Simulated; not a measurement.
## Data sheet: TaP (DFT)

TaP:
```
CELL_PARAMETERS angstrom
      3.28256     0.00000     0.00000
     -1.64128     2.84278     0.00000
      0.00000     0.00000     3.31700
ATOMIC_POSITIONS crystal
  Ta 0.66667 0.33333 0.00000
  P  0.00000 0.00000 0.50000
```

Space group P-6m2 (No. 187); conventional cell a = b = 3.2826 Å, c = 3.3170 Å, α = β = 90.00°, γ = 120.00°.

Method: PBEsol in a plane-wave PAW code. Geometry: relaxed at this level of theory. Other levels are named where they apply.

Cell and energy:

```
Property                                                            Result
-----------------------------------------------------  -------------------
Volume per atom                                                   15.48 Å³
Density                                                        11.37 g/cm³
Formation energy from the elements (no fitted shifts)  -99 kJ/mol of atoms
```

Electronic structure:

```
Property                                                                    Result
------------------------------------  --------------------------------------------
Electronic character                                             metallic (no gap)
Density of states at the Fermi level  0.14 states/eV per atom (mean over ±0.08 eV)
Gap with spin–orbit coupling                                       none (metallic)
```

Mechanics:

```
Property                                                                                      Value
--------------------------------------------  -----------------------------------------------------
Bulk modulus (Birch–Murnaghan fit)                                                          210 GPa
Pressure derivative B′                                                                          4.1
Elastic constants (relaxed ions, GPa)         C11 = 310, C12 = 124, C13 = 169, C33 = 446, C44 = 215
Mechanical stability                                         stable (all eigenvalues of C positive)
Hill bulk and shear moduli                                                          216 and 134 GPa
Young's modulus                                                                             333 GPa
Poisson's ratio                                                                                0.24
Debye temperature from the elastic constants                                                  455 K
```

Phonons:

```
Item                                           Result
-----------------------------  ----------------------
Highest zone-centre frequency                368 cm⁻¹
Zone-centre stability          no imaginary mode at Γ
```

The first step of the workflow began from a Materials Project structure, measured or hypothetical; the Crystallography Open Database copy checked does not list it. COD files the formula under space group No. 141, so this cell is another polymorph or a model. Whether it is the stable phase at ambient conditions was not checked. The PBEsol relaxation kept the symmetry of its start. The run is not spin-polarised. As this level gives no gap, shear constants depend on the k-mesh and smearing (Fermi–Dirac, 0.1 eV here). As this level gives no gap, phonon frequencies hold no LO–TO term and depend on the k-mesh and smearing (Fermi–Dirac, 0.1 eV here). The references are the lowest solids computed at this level, not always the standard phases. Spin–orbit coupling is left out wherever it is not named.

Potentials: the earlier of the program's two PAW sets. The files were generated under PBE; for other functionals the program regenerates the frozen cores, and for LDA and PBEsol the local potential too.
